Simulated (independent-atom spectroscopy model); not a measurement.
WO₃: calculated X-ray and electron spectroscopy data

Density 7.16 g/cm³ (nominal value); formula mass 232 g/mol; mass fractions W 79.3 %, O 20.7 %.

**Photoelectron survey.** Peak areas are calculated for a homogeneous solid (computed cross sections, dipole angular factors, TPP-2M paths, tabulated binding energies of the elements, no chemical shifts). The TPP-2M gap parameter is 2.7 eV. At this photon energy non-dipole terms are ignored and TPP-2M is extrapolated. Listed are full shells bound by more than 14 eV, with kinetic energy above 150 eV and area above 1 % of the strongest (a doublet is listed only if both partners pass the cuts on binding and kinetic energy, and then whole if its stronger partner passes 1 %); Auger lines and the 2s levels of N, O and F are left out, and shallow levels are bands in real solids.

Conditions: photon energy 9251.7 eV, 60° between source and analyser.

| binding energy (eV) | assignment | relative intensity |
| --- | --- | --- |
| 36.8 | W 5p3/2 | 4.1 |
| 45.3 | W 5p1/2 | 2.6 |
| 75.6 | W 5s | 3.0 |
| 243.5 | W 4d5/2 | 14.4 |
| 255.9 | W 4d3/2 | 11.1 |
| 423.6 | W 4p3/2 | 27.1 |
| 490.4 | W 4p1/2 | 16.1 |
| 532.0 | O 1s | 7.5 |
| 594.1 | W 4s | 15.3 |
| 1809.0 | W 3d5/2 | 62.9 |
| 1872.0 | W 3d3/2 | 47.7 |
| 2281.0 | W 3p3/2 | 100.0 |
| 2575.0 | W 3p1/2 | 55.9 |
| 2820.0 | W 3s | 45.8 |

**X-ray optical constants.** Calculated from Henke scattering factors for independent atoms, n = 1 − δ + iβ; rough below about 100 eV and near edges. The attenuation length counts photoabsorption alone, and no critical angle is given where β exceeds 0.3 δ.

```csv
hν (eV),δ,β,attenuation length (μm),critical angle (°)
91.84,4.697e-02,2.230e-02,0.0482,–
277,6.411e-03,4.044e-03,0.0881,–
715,1.606e-03,7.930e-04,0.174,–
876,1.157e-03,4.326e-04,0.260,–
2984.3,1.292e-04,3.804e-05,0.869,0.921
3130,1.191e-04,3.233e-05,0.975,0.884
8047.8,1.843e-05,1.162e-06,10.6,0.348
8050,1.842e-05,1.161e-06,10.6,0.348
9251.7,1.368e-05,7.027e-07,15.2,0.300
17479.3,4.085e-06,2.839e-07,19.9,0.164
```

The total electron density is 1.82 per Å³.

**Electron-excited X-ray lines.** Line intensities are computed for a thin foil, without absorption or detector efficiency. Only a fixed set of main lines is modelled (Kα, Kβ; from Sc Lℓ, Lη, Lα, Lβ1-4,6,15, Lγ1-3; from Gd Mα and Mβ, which are rough), and Siegbahn partners within 80 eV are merged at their weighted mean. Lines under 0.5 % are left out.

Conditions: 300 keV beam, spectrum up to 40 keV.

```
energy (keV)  assignment  relative intensity
       0.525     O Kα1,2                90.9
       1.773     W Mα1,2               100.0
       1.834        W Mβ                31.6
       7.387        W Lℓ                 2.9
       8.391     W Lα1,2                62.0
       8.724        W Lη                0.75
       9.525       W Lβ4                 4.2
       9.612       W Lβ6                0.69
       9.672       W Lβ1                28.0
       9.819       W Lβ3                 5.3
       9.960    W Lβ2,15                11.0
      11.285       W Lγ1                 5.2
      11.646     W Lγ2,3                 2.4
```

**Electron mean free paths.** Calculated: TPP-2M for λ, Dirac partial waves of free atoms for elastic scattering, and the effective attenuation length L = λ(1 − 0.738 ω), ω being the single-scattering albedo. The TPP-2M gap parameter is 2.7 eV. Both formulas are extrapolated above 2 keV.

TPP-2M valence count per formula unit: 24; free-electron plasmon energy 24.8 eV.

```csv
energy (eV),inelastic λ (nm),elastic (nm),transport (nm),albedo,attenuation length (nm)
100,0.481,0.289,0.867,0.357,0.354
138,0.527,0.350,1.23,0.300,0.410
300,0.774,0.571,2.46,0.239,0.637
1000,1.77,1.19,6.22,0.221,1.48
1180,2.00,1.31,7.43,0.212,1.69
3000,4.17,2.33,22.3,0.158,3.69
8000,9.39,4.37,86.6,0.098,8.71
10000,11.3,5.04,119,0.087,10.6
```
